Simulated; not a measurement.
CoPtO$_{2}$:
Space group R-3m, hexagonal axes (No. 166); a = 2.821 Å, b = 2.821 Å, c = 17.803 Å, α = 90.00°, β = 90.00°, γ = 120.00°

```json
[
 {"atom": "Co", "site": "3b", "symmetry": "-3m", "x": "0.0000", "y": "0.0000", "z": "0.5000"},
 {"atom": "Pt", "site": "3a", "symmetry": "-3m", "x": "0.0000", "y": "0.0000", "z": "0.0000"},
 {"atom": "O", "site": "6c", "symmetry": "3m", "x": "0.0000", "y": "0.0000", "z": "0.1123"}
]
```
(The calculation used a cell of 4 atoms; values per cell refer to that cell.)

Relaxed with r²SCAN.

Task: Decompose the optical modes at the zone centre into irreducible representations, and say which are infrared and Raman allowed.

Result: Point group -3m: Γ_opt = A1g + 2A2u + Eg + 2Eu. Infrared: A2u, Eu. Raman: A1g, Eg.

Task: Assign frequencies (DFPT, the unnamed program at the r²SCAN level (PAW)).

Result: Eu 164, A2u 300, Eg 525, Eu 674, A2u 725, A1g 729 cm⁻¹.

The cell was relaxed with r²SCAN under the symmetry of its start. No spin polarisation was allowed. No Hubbard U is applied. Without spin polarisation and U, an open-shell compound can come out a false metal. As this level gives no gap, phonon frequencies hold no LO–TO term and depend on the k-mesh and smearing (Fermi–Dirac, 0.1 eV here). Scalar-relativistic: spin–orbit coupling is off unless named, which matters more the heavier the elements.

Potentials: the later of the program's two PAW sets.
